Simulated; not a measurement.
MoAs$_{4}$Ge$_{2}$:
```
CELL_PARAMETERS angstrom
      3.68825     0.00000     0.00000
     -1.84413     3.19412     0.00000
      0.00000     0.00000    47.00000
ATOMIC_POSITIONS crystal
  As 0.33333 0.66667 0.39172
  Ge 0.66667 0.33333 0.41677
  As 0.66667 0.33333 0.46881
  Mo 0.00000 0.00000 0.50000
  As 0.66667 0.33333 0.53119
  Ge 0.66667 0.33333 0.58323
  As 0.33333 0.66667 0.60828
```
The layer is periodic in x and y and isolated along z.

Relaxed with PBE.

Question: Tabulate the total density of states from the unnamed program at the PBE level (PAW).

Answer: States/eV per cell of 7 atoms, means over 0.25 eV bins, energy of the bin centre from the valence-band maximum.

```csv
E (eV),total
-7.85,2.79
-7.60,1.71
-7.35,1.41
-7.10,1.38
-6.85,3.10
-6.60,0.51
-6.35,0.52
-6.10,0.59
-5.85,0.98
-5.60,0.62
-5.35,0.00
-5.10,0.00
-4.85,1.89
-4.60,3.25
-4.35,1.43
-4.10,3.87
-3.85,3.40
-3.60,7.84
-3.35,4.17
-3.10,3.61
-2.85,4.35
-2.60,4.67
-2.35,5.19
-2.10,7.12
-1.85,6.69
-1.60,6.86
-1.35,4.83
-1.10,5.49
-0.85,2.99
-0.60,6.50
-0.35,2.57
-0.10,1.27
0.15,0.00
0.40,0.18
0.65,1.57
0.90,3.12
1.15,2.62
1.40,3.99
1.65,4.86
1.90,4.58
2.15,4.94
2.40,4.24
2.65,5.07
2.90,6.29
3.15,2.67
3.40,4.51
3.65,4.56
3.90,2.33
4.15,1.82
4.40,6.80
4.65,7.62
```

Space group P-6m2 (MA2Z4 (prismatic core, outer Z over the empty site)-type). The layer was typed in or built on a layer type; whether it exists free-standing was not checked. Symmetry was held in the PBE relaxation; its stability against distortions is not shown here. The run is not spin-polarised. Scalar-relativistic: spin–orbit coupling is off unless named, which matters more the heavier the elements.

Potentials: the later of the program's two PAW sets.
